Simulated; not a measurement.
**Phonons of fluorite-structured RaCl₂**

Level of theory: DFT, PBEsol, scalar-relativistic, no spin polarisation; plane waves to 600 eV with PAW datasets, Gaussian smearing of 0.05 eV; PAW files: the program's generated set soft_2.

```xyz
3
Lattice="0.0000 3.7063 3.7063 3.7063 0.0000 3.7063 3.7063 3.7063 0.0000" Properties=species:S:1:pos:R:3 pbc="T T T"
Ra    0.0000    0.0000    0.0000
Cl    1.8532    1.8532    1.8532
Cl    5.5595    5.5595    5.5595
```

The cell came from substitution into a structure type; whether the compound takes it is for experiment to say.

Force constants come from finite displacements in a 2×2×2 supercell (the unit cell's 6×6×6 k-mesh, folded to it); the long-range dipole term is included. Masses typed (u): Ra 226.0. Points in reciprocal vectors of this cell: Γ = (0.000, 0.000, 0.000), X = (0.500, 0.000, 0.500), U = (0.625, 0.250, 0.625), K = (0.375, 0.375, 0.750), L = (0.500, 0.500, 0.500), W = (0.500, 0.250, 0.750).

Task: Is the structure dynamically stable along this path, and where does the spectrum end?

Result: Yes: no branch is imaginary beyond numerical noise. The highest frequency is 189 cm⁻¹, at Γ. Points that don't fit the supercell are interpolated.

Frequencies at the named points (cm⁻¹, imaginary ones negative):
```tsv
point	ω (cm⁻¹)
Γ	0 0 0 121 121 156 156 156 189
X	50 50 93 98 114 114 153 153 182
U	49 66 81 103 118 123 151 155 174
K	49 66 81 103 118 123 151 155 174
L	39 39 85 134 134 141 142 142 165
W	55 72 72 104 110 137 137 166 167
```

Task: What does the harmonic approximation give for the vibrational free energy, entropy and heat capacity?

Result: Zero-point energy 20.9 meV/atom.
| T (K) | F_vib (meV/atom) | S (J/K per mole of atoms) | C_V (J/K per mole of atoms) |
| --- | --- | --- | --- |
| 100 | 12.8 | 18.5 | 19.8 |
| 200 | -14.9 | 33.7 | 23.4 |
| 300 | -55.1 | 43.4 | 24.3 |
| 400 | -103.8 | 50.4 | 24.6 |
| 500 | -159.0 | 55.9 | 24.7 |
| 600 | -219.3 | 60.4 | 24.8 |
| 700 | -283.9 | 64.2 | 24.8 |
| 800 | -352.2 | 67.5 | 24.8 |
| 900 | -423.7 | 70.4 | 24.9 |
| 1000 | -498.1 | 73.1 | 24.9 |

The highest mode, 189 cm⁻¹, is worth 270 K. At 300 K the heat capacity has reached 97 % of the classical limit 3R = 24.9 J/K per mole of atoms, since all modes lie under k_BT.

It ran for 2.1 min on 4 threads of Intel(R) Xeon(R) Platinum 8259CL CPU @ 2.50GHz (Skylake/Cascade Lake) (shared host), peak memory 5.7 GiB.

 Scalar-relativistic only: spin–orbit splittings of the heavy atoms' levels are missing.
